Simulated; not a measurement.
Here is the system:

Si₃N₄:
```
CELL_PARAMETERS angstrom
     -3.22131     3.22131     3.22131
      3.22131    -3.22131     3.22131
      3.22131     3.22131    -3.22131
ATOMIC_POSITIONS crystal
  N  0.56247 0.56247 0.56247
  N  0.43753 0.50000 0.00000
  N  0.50000 0.00000 0.93753
  N  0.00000 0.43753 0.50000
  N  0.93753 0.50000 0.00000
  N  0.06247 0.06247 0.06247
  N  0.00000 0.93753 0.50000
  N  0.50000 0.00000 0.43753
  Si 0.25000 0.12500 0.87500
  Si 0.87500 0.25000 0.12500
  Si 0.75000 0.37500 0.62500
  Si 0.62500 0.75000 0.37500
  Si 0.12500 0.87500 0.25000
  Si 0.37500 0.62500 0.75000
```

This is the r²SCAN-relaxed structure.

Task: All from the unnamed program at the r²SCAN level (PAW), unless another level is named. Predict the Bader charges.

Result: N -2.40, Si +3.19 e.

Space group I-43d. The workflow started from an entry of the Crystallography Open Database (COD), which files this formula under 4 space groups. It is not the phase usual at ambient conditions (space group No. 176). The cell was relaxed with r²SCAN under the symmetry of its start; whether a distortion lowers the energy is not shown.

Potentials: the later of the program's two PAW sets.
